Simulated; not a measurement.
**One run on TlCrTe2 (P-3m1): total moment held at 1.01 μB**

Computed with DFT, PBE, all-electron PAW with datasets made for the crystal, scalar-relativistic.

Command: `dft run input.yaml --threads 2 --pin off --max-ram 6144MiB --backend cpu --events-out ev --progress --plain --runs-dir out`

```yaml
crystal:
  lattice:
    - [4.1098329924, 0.0, 0.0]
    - [-2.0549164962, 3.5592197767, 0.0]
    - [0.0, 0.0, 7.94888338]
  atoms:
    - { symbol: Cr, position: [0.0, 0.0, 0.5], spin: 1.01 }
    - { symbol: Tl, position: [0.0, 0.0, 0.0] }
    - { symbol: Te, position: [0.6666666667, 0.3333333333, 0.68330262] }
    - { symbol: Te, position: [0.3333333333, 0.6666666667, 0.31669738] }
magnetization:
  spin_polarized: true
  initial_magnetization: 1.01
  spin_locking: { lock_magnetization: hard }
kpoints:
  mp_grid: { grid: [8, 8, 4] }
scf:
  occupations: { method: fermi_dirac, width: 0.1 }
  lower_state_search: "off"
hamiltonian:
  xc: pbe
  pseudopotentials: { kind: all_electron, datasets: crystal }
output:
  forces: true
  stress: true
  eigenvalues: false
```

The program prints:

```
settings of this run that can trade accuracy for cost: output.eigenvalues: false. Do not mix this run's numbers with those of runs without the same settings; the input reference describes each key
hamiltonian.pseudopotentials.datasets: crystal makes datasets for this crystal and solves the spheres of its atoms anew in each pass: cutoff 260.0 eV, the density's 1040.0 eV; for an error of 0.50 meV an atom under PBE, 2.0 meV for the cell; an energy difference from a run of another recipe may be off by several times the error for the cell, under r2SCAN by more, where some 0.1 meV an atom stays a …
Engine: dft
Pseudopotentials: kind: all_electron
Pseudopotential: Cr, paw, valence charge 14, recommended cutoff 260 eV (normal), crystal/all_electron/pbe/scalar/gaussian/Cr, Koelling and Harmon's equation, gaussian nucleus
Pseudopotential: Tl, paw, valence charge 21, recommended cutoff 260 eV (normal), crystal/all_electron/pbe/scalar/gaussian/Tl, Koelling and Harmon's equation, gaussian nucleus
Pseudopotential: Te, paw, valence charge 16, recommended cutoff 260 eV (normal), crystal/all_electron/pbe/scalar/gaussian/Te, Koelling and Harmon's equation, gaussian nucleus
Functional definition: PBE
  parameter kappa = 0.804
  parameter beta = 0.06672455060314922
  exchange = pbe_x(kappa = kappa, mu = beta*pi^2/3)
  correlation = pbe_c(beta = beta)
Crystal: 4 atoms, lattice volume = 116.275 Å³
Basis set: ecut = 260 eV, 1137 PW (Γ), exchange–correlation on 48×48×90 points (8 copies of the dense FFT grid, shifted against one another)
Bands: 41, of which v1, the nominal top of the filled ones, is band 34 counted from 1 (33 counted from 0)
Symmetry: 12 space group operations
Space group: P-3m1 (ITA 164), of the structure as read, at distance tolerance 4.9e-5 Å
Magnetic group: BNS 164.85 (UNI 1315), of the structure as read, at distance tolerance 4.9e-5 Å
k-points: 35 of 256
Non-local potential: Cr, projectors of the file, l = 0: 2, l = 1: 2, l = 2: 2
Non-local potential: Tl, projectors of the file, l = 0: 3, l = 1: 2, l = 2: 2
Non-local potential: Te, projectors of the file, l = 0: 1, l = 1: 1, l = 2: 2
PAW form: soft (Blöchl's): semilocal exchange-correlation on the pseudo side does not see the compensation charge
PAW one-centre angular grid: Cr, 590 points (default); XC on its mesh's 1943 points in the sphere
PAW one-centre angular grid: Tl, 590 points (default); XC on its mesh's 1811 points in the sphere
PAW one-centre angular grid: Te, 590 points (default); XC on its mesh's 1857 points in the sphere
Initial density: superposition of atomic densities (chi_scale 0.1, normalization cell)
Starting moments: Σ|m| = 1.01 μB on 1 of 4 sites
Initial wavefunctions: pseudopotential atomic-orbital guess
Functional: x = pbe(κ = 0.804, μ = 0.2195149727645171), c = pbe(β = 0.06672455060314922)
iter 1 solved again at ethr=2.45e-2 eV; its pass at ethr=1.00e-1 eV (dr2=1.64e1 eV) is discarded
[...]
By the cutoff:   a pressure is off by up to 0.007 GPa (1.2 times the spheres' own share and the shells' term, over an atom's volume, and 0.004 GPa: a bound that held against runs at twice the plane waves)
Past the cutoffs: a stress includes 0.0004 GPa for waves and charges beyond them, in addition to the slope of what the spheres take
In the spheres:  the bands' charges fall short by 8.8e-7 e at most (sound up to 1e-3)
Fermi energy:    11.943419 (↑ 11.442183, ↓ 12.444654) eV
--- Per-component energies (eV) ---
  E_band       = -1227.314441
  E_kinetic    = 506.719215
  E_local      = -7178.965993  (includes V_loc(G=0)·N_el)
  E_nonlocal   = -322.070054
  E_hartree    = 3431.432112
  E_xc         = -263.989018
  E_vxc        = -338.815913  (∫ρ·V_xc dr)
  E_paw        = -957487.086617  (= ΣΔE_a)
  E_vpaw       = -20400.470627  (= ΣTr[D̂ρ^β])
  E_ewald      = -7469.999034
  E_smearing   = -0.188843  (= −TS)
  E_closure    = 19643.436407  (closes the sum)
  Σ components = -949140.711826   (vs F -949140.711826, Δ=0.00e0)
  The terms above E_closure are by the made datasets' own strengths, without shells solved beside the bands.
--- Forces (eV/Å), atoms counted from 1 ---
  atom   1  Cr     0.00000000     0.00000000     0.00000000
  atom   2  Tl     0.00000000     0.00000000     0.00000000
  atom   3  Te    -0.00000000     0.00000000    -0.50403215
  atom   4  Te     0.00000000    -0.00000000     0.50403215
  max |Σ_I F_I| component: 4.63e-18 eV/Å
--- Stress (GPa, compression-positive) ---
       -4.099415      -0.000000      -0.000000
        0.000000      -4.099415      -0.000000
       -0.000000      -0.000000      -1.057470
  P = ⅓ Tr σ = -3.0854 GPa (-30.854 kbar)
settings of this run that can trade accuracy for cost: output.eigenvalues: false. Do not mix this run's numbers with those of runs without the same settings; the input reference describes each key
```

Site moments (μB): Cr1 1.49, Tl2 -0.06, Te3 -0.13, Te4 -0.13. Cell moment 1.01 μB.

The magnetic group in the log treats spin as a scalar label, without spin–orbit coupling.

The runs typed with the search for lower states off end where their start leads. Spin–orbit coupling is left out although heavy atoms are present. The state reached may lie above the lowest one, so it isn't offered as the ground state. The magnetic state is the one that this cell and start allow. It needn't be the compound's measured order, which may need a larger cell or be absent.

It took 27 s on 2 threads of Arm Neoverse V2, with other jobs on the host, peak memory 1.1 GiB.
